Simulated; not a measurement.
Level of theory: DFT, PBEsol, scalar-relativistic, no spin polarisation; plane waves to 600 eV with PAW datasets, 8×8×8 k-mesh, Gaussian smearing of 0.05 eV; PAW files: the program's generated set soft_2.

A crystal of composition XP, relaxed at this level of theory, gives this pattern between 10° and 80°.

Cu Kα1 powder pattern (kinematic, no thermal factors).
```tsv
2θ (°)	relative intensity
24.76	100
28.67	95
40.99	74
48.48	54
50.78	27
59.36	13
65.31	23
67.22	36
74.66	27
```

**Question.** Which lattice and cell does the pattern come from?

**Answer.** Cubic, space group Fm-3m (No. 225), a = 6.223 Å, b = 6.223 Å, c = 6.223 Å, α = 90.00°, β = 90.00°, γ = 90.00°. The line positions fix the lattice at most, not the space group, and lines under 1 % of the strongest aren't listed; this is the group of the computed cell.

A compound XP has these computed properties.

| Item | Value |
| --- | --- |
| Band gap | zero (semimetal) |
| Density of states at the Fermi level | about 0.006 states/(eV·atom) (so small a value isn't resolved on this mesh) |
| f electrons (orthogonalised atomic orbitals) | X 0.44 |
| Formation energy from the elements (0 K, uncorrected) | -1.46 eV/atom |
| Bulk modulus (Birch–Murnaghan) | 71 GPa |
| Pressure derivative B0′ | 4.2 |

Sites: X on 4b, P on 4a.

**Question.** Which element is X?
A. Ra
B. Th
C. Ac
D. Pa

**Answer.** C. X is Ac, so the compound is AcP.

The start was a prototype's sites filled with these elements, not a measured cell.

Spin–orbit coupling, which matters for such heavy elements, is left out.

Wall times with 2 atoms in the input, where recorded: PBEsol fixed-volume relaxation (4 runs), 5.2 to 5.8 s each; PBEsol single point, 7.5 s. They ran on 4 threads (processor not recorded). The times give a sense of scale, and aren't a controlled comparison. The program was a development build.
